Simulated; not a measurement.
**RbInBr₄ in 6 trial structures**

RbInBr₄ was placed in 6 structures, borrowed from other compounds or built from prototypes, and relaxed with PBEsol and then r2SCAN+rVV10 in a plane-wave code, symmetry kept. Energies are static, from a final single point; gaps are the least over its mesh and special points. Simulated, non-magnetic, generated structures, which need not be known phases.

```tsv
start	ends in	volume (Å³/atom)	energy, r2SCAN+rVV10 (meV/atom)	gap, r2SCAN+rVV10 (eV)	shaken (PBEsol)
BaSrI4 type (No. 166)	R-3m	32.44	196	0.60	falls 188 meV
RbAlF4 type (No. 123)	P4/mmm	40.61	156	1.09	falls 115 meV
AlSbO4 type (No. 65)	Cmmm	37.16	78	2.40	returns (6 atoms)
VBO4 type (No. 82)	I-4	34.91	0	3.50	falls 16 meV
InPS4 type (No. 82)	I-4	34.91	0	3.50	falls 15 meV
NaHoF4 type (No. 123)	P4/mmm	32.45	324	metal	falls 260 meV
```
Energies count from the lowest cell; the last column tells what a randomly displaced small cell does when relaxed without symmetry, which tests only the distortions that fit it.

Of the symmetric cells the lowest is the one started from InPS4 type (No. 82), which ends in I-4 (No. 82), 78 meV an atom below the next (AlSbO4 type (No. 65)). With PBEsol alone and the shaken cells counted, the lowest of the cells computed is the shaken one from VBO4 type (No. 82) (C2), about 16 meV an atom below the lowest symmetric cell, that from InPS4 type (No. 82). Other structures, not tried here, could lie lower.

The start from VBO4 type (No. 82) relaxes into the same structure as InPS4 type (No. 82). The falls are PBEsol's, in meV an atom on the shaken cell's own mesh; a cell that falls isn't a minimum, and its place in the table may change once it distorts.

The cells in order of energy (the first three):
- InPS4 type (No. 82): I-4, 34.91 Å³ an atom. Around Rb lie 12 Br at 3.76–3.90 Å; around In lie 4 Br at 2.52 Å; around Br lie 1 In at 2.52 Å and 3 Rb at 3.76–3.90 Å.
- AlSbO4 type (No. 65): Cmmm, 37.16 Å³ an atom. Around Rb lie 6 Br at 3.30–3.38 Å; around In lie 6 Br at 2.58–2.77 Å; around Br lie 1 In at 2.58 Å and 2 Rb at 3.30 Å; around Br lie 2 In at 2.77 Å and 1 Rb at 3.38 Å.
- RbAlF4 type (No. 123): P4/mmm, 40.61 Å³ an atom. Around Rb lie 8 Br at 4.13 Å; around In lie 6 Br at 2.60–2.69 Å; around Br lie 1 In at 2.60 Å and 4 Rb at 4.13 Å; around Br lie 2 In at 2.69 Å.

The lowest symmetric cell:
```yaml
crystal:
  lattice:
    - [-4.32563, 4.32563, 2.79825]
    - [4.32563, -4.32563, 2.79825]
    - [4.32563, 4.32563, -2.79825]
  atoms:
    - { symbol: Rb, position: [0.00000, 0.00000, 0.00000] }
    - { symbol: In, position: [0.75000, 0.25000, 0.50000] }
    - { symbol: Br, position: [0.20936, 0.61824, 0.83043] }
    - { symbol: Br, position: [0.78780, 0.37893, 0.16957] }
    - { symbol: Br, position: [0.62107, 0.79064, 0.40888] }
    - { symbol: Br, position: [0.38176, 0.21220, 0.59112] }
```

No spin-orbit coupling is included; it can move band edges with weight on the heavy atoms by tenths of an eV.

Wall time of the runs with 6 atoms in the input: r2SCAN+rVV10 single point (6 runs), 55 to 94 s each; PBEsol relaxation (12 runs), 32 s to 8.2 min each; r2SCAN+rVV10 relaxation (6 runs), 2.9 to 12 min each. They ran on 2 threads of Intel Xeon at 2.5 GHz (Skylake/Cascade Lake). Launch command: `dft run input.yaml --threads 2 --pin off --max-ram 2211MiB --backend cpu --events-out ev --progress --plain --runs-dir out`. Each time covers all that its run computed. The hosts were shared, so the times are rough. The program was a development build.
